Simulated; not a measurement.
Monolayer Ga2S3 (polar In2Se3 (zinc-blende-like)-type, P3m1 in the vacuum cell, 5 atoms) under equal strain ε along x and y, atoms relaxed, r²SCAN+D4 (plane waves, PAW). Strained cells keep size and symmetry, so buckling is not allowed; words on stability below refer to the unstrained layer.

```json
[
 {"ε (%)": "-4", "tension xx (N/m)": "-7.67", "gap on the k-mesh (eV)": "2.02"},
 {"ε (%)": "-2", "tension xx (N/m)": "-3.51", "gap on the k-mesh (eV)": "2.14"},
 {"ε (%)": "0", "tension xx (N/m)": "0.00", "gap on the k-mesh (eV)": "2.21"},
 {"ε (%)": "2", "tension xx (N/m)": "2.95", "gap on the k-mesh (eV)": "2.09"},
 {"ε (%)": "4", "tension xx (N/m)": "?", "gap on the k-mesh (eV)": "?"}
]
```

Problem. Fit the shown tensions and predict the withheld one.

Solution. A parabola gives σ = 0.01 + 161.7ε + (-756)ε² N/m, whose slope estimates C11 + C12. At ε = 0.04 that is 5.27 N/m. The run itself gave 5.41 N/m.

Problem. Do the same for the gap, with a straight line.

Solution. E_g = 2.13 + (1.40)ε eV gives 2.19 eV. The run gave 1.88 eV, so a line does not hold over the range.

The layer was typed in or built on a layer type; whether it exists free-standing was not checked. Symmetry was held in the r²SCAN+D4 relaxation; its stability against distortions is not shown here. Spin–orbit coupling is left out wherever it is not named.

Potentials: the later of the program's two PAW sets.
